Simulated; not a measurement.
PtAs2:
```yaml
crystal:
  lattice:
    - [6.15808, 0.00000, 0.00000]
    - [0.00000, 6.15808, 0.00000]
    - [0.00000, 0.00000, 26.00000]
  atoms:
    - { symbol: Pt, position: [0.00000, 0.00000, 0.50000] }
    - { symbol: Pt, position: [0.50000, 0.50000, 0.50000] }
    - { symbol: As, position: [0.13329, 0.63329, 0.50000] }
    - { symbol: As, position: [0.86671, 0.36671, 0.50000] }
    - { symbol: As, position: [0.63329, 0.86671, 0.50000] }
    - { symbol: As, position: [0.36671, 0.13329, 0.50000] }
```
The layer is periodic in x and y and isolated along z.

Relaxed with PBE.

**Question.** Tabulate the total density of states from the unnamed program at the PBE level (PAW).

**Answer.** States/eV per cell of 6 atoms, means over 0.25 eV bins, energy of the bin centre from the Fermi level.

```csv
E (eV),total
-7.85,0.00
-7.60,0.00
-7.35,0.00
-7.10,0.00
-6.85,0.00
-6.60,0.00
-6.35,0.00
-6.10,1.24
-5.85,8.83
-5.60,3.49
-5.35,2.80
-5.10,1.85
-4.85,2.41
-4.60,2.83
-4.35,2.59
-4.10,2.57
-3.85,3.89
-3.60,10.55
-3.35,10.41
-3.10,9.81
-2.85,9.14
-2.60,8.08
-2.35,1.68
-2.10,4.40
-1.85,12.97
-1.60,8.17
-1.35,5.83
-1.10,3.52
-0.85,3.54
-0.60,4.56
-0.35,2.09
-0.10,0.78
0.15,0.60
0.40,1.01
0.65,1.59
0.90,2.54
1.15,4.08
1.40,3.38
1.65,4.21
1.90,4.78
2.15,2.56
2.40,1.05
2.65,0.99
2.90,1.91
3.15,1.55
3.40,0.59
3.65,1.57
3.90,2.14
4.15,1.70
4.40,2.03
4.65,4.60
```

Space group P4/mbm (planar pentagonal (Cairo)-type). The layer was typed in or built on a layer type; whether it exists free-standing was not checked. It is flat by the symmetry kept. The cell was relaxed with PBE under the symmetry of its start; its stability against distortions is not shown here. The run is not spin-polarised. A small band overlap can be real or an error of a semilocal functional. Spin–orbit coupling is left out wherever it is not named.

Potentials: the later of the program's two PAW sets.
